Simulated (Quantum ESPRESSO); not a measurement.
Field gradients of LiBH4 from PBE PAW (JTH datasets; density from pw.x of a modified build of Quantum ESPRESSO, gradients reconstructed from it by a script), 30 Ha, k-mesh 4×5×4 through Γ:

```xyz
24
Lattice="6.9508 0.0000 0.0000 0.0000 4.3380 0.0000 0.0000 0.0000 6.6204" Properties=species:S:1:pos:R:3 pbc="T T T"
Li     1.1105     1.0845     0.7222
Li     5.8403     3.2535     5.8982
Li     2.3649     3.2535     4.0324
Li     4.5859     1.0845     2.5880
B      2.1093     1.0845     2.8355
B      4.8415     3.2535     3.7849
B      1.3661     3.2535     6.1457
B      5.5847     1.0845     0.4747
H      2.0921     2.2786     6.1398
H      4.8587     2.0594     0.4806
H      1.3833     2.0594     2.8296
H      5.5675     2.2786     3.7908
H      5.5675     4.2285     3.7908
H      1.3833     0.1096     2.8296
H      4.8587     0.1096     0.4806
H      2.0921     4.2285     6.1398
H      6.3126     1.0845     6.1197
H      0.6382     3.2535     0.5006
H      4.1136     3.2535     2.8096
H      2.8372     1.0845     3.8108
H      2.7503     1.0845     1.8426
H      4.2005     3.2535     4.7778
H      0.7251     3.2535     5.1528
H      6.2257     1.0845     1.4676
```
The cell was made here from a computed Materials Project entry: H21 and its equivalents moved by 0.04 Å along (-0.71, 0.00, 0.70), space group kept. The parent is LiBH4 in Pnma; whether this form has been observed was not checked. Stability against distortions was not tested.

Vzz is the sum of three terms, each taken along its main axis: the smooth valence density, the ions (nucleus and frozen core) with the augmentation charges of all other spheres, and the all-electron minus smooth density in the atom's own sphere. The split hangs on the datasets.  Cores are frozen. Against all-electron runs on small test molecules, this scheme's |Vzz| missed by −3 to +1 % on H.

| site | smooth valence density | ions and other spheres | own sphere | Vzz (a.u.) |
|---|---|---|---|---|
| H1 (atoms 9, 10, 11, 12, 13, 14, …) | -0.303 | 0.486 | ___ | ___ |
| H2 (atoms 17, 18, 19, 20) | -0.250 | 0.429 | ___ | ___ |
| H3 (atoms 21, 22, 23, 24) | -0.291 | 0.503 | ___ | ___ |

Problem. Complete the blanks.

Solution. 
- H1 (atoms 9, 10, 11, 12, 13, 14, …), own sphere: -0.001
- H1 (atoms 9, 10, 11, 12, 13, 14, …), Vzz (a.u.): 0.182
- H2 (atoms 17, 18, 19, 20), own sphere: -0.001
- H2 (atoms 17, 18, 19, 20), Vzz (a.u.): 0.178
- H3 (atoms 21, 22, 23, 24), own sphere: -0.001
- H3 (atoms 21, 22, 23, 24), Vzz (a.u.): 0.212
